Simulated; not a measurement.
TaP (I4_1md), relaxed with LDA (plane waves, PAW): a = 3.2909 Å, b = 3.2909 Å, c = 11.2043 Å, α = 90.00°, β = 90.00°, γ = 90.00°.

```
Item                                  Result
------------------------------------  ------
ΔH_f (eV/atom)                         -1.05
B₀ by P(V) fit (GPa)                     225
highest Γ mode, no LO–TO term (cm⁻¹)     415
```

Problem. The same phase is relaxed and computed with PBEsol in the same code. What are the cell and these values now?

Solution. a = b = 3.310 Å, c = 11.274 Å, α = β = γ = 90.00°.

- ΔH_f (eV/atom) = -1.04
- B₀ by P(V) fit (GPa) = 217
- highest Γ mode, no LO–TO term (cm⁻¹) = 410

Standing as an ambient phase not checked: TaP, I4_1md (Ta on 4a, P on 4a). All cells were relaxed under the symmetry of their starts (and spin orders); stability against distortions was not tested throughout. Rows with no word on spin ran without spin polarisation. Scalar-relativistic: spin–orbit coupling is off unless named, which matters more the heavier the elements.

Potentials: the later of the program's two PAW sets.

The program is a plane-wave DFT code.

Formation energies count from the lowest solids of the elements computed at the same level, not from gases.
